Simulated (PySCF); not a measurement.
**Data sheet of C2H2ClF (SMILES C=C(F)Cl)**

```csv
quantity,value,level,conditions
dipole moment,1.40 D,"CAM-B3LYP/def2-TZVPD, PySCF",[1]
dipole moment,1.20 D,"PBE/def2-TZVPD, PySCF",[1]
highest occupied level,-9.06 eV,"CAM-B3LYP/def2-TZVPD, PySCF",[1]
highest occupied level,-6.48 eV,"PBE/def2-TZVPD, PySCF",[1]
mean static polarisability,41.9 bohr³,"CAM-B3LYP/def2-TZVPD, PySCF",[1]
mean static polarisability,43.4 bohr³,"PBE/def2-TZVPD, PySCF",[1]
orbital gap,9.75 eV,"CAM-B3LYP/def2-TZVPD, PySCF",[1]
orbital gap,5.16 eV,"PBE/def2-TZVPD, PySCF",[1]
```

[1] gas phase, geometry TPSSh-D3(BJ)/def2-SVP.

Levels differ between rows, so values are not all on one footing.
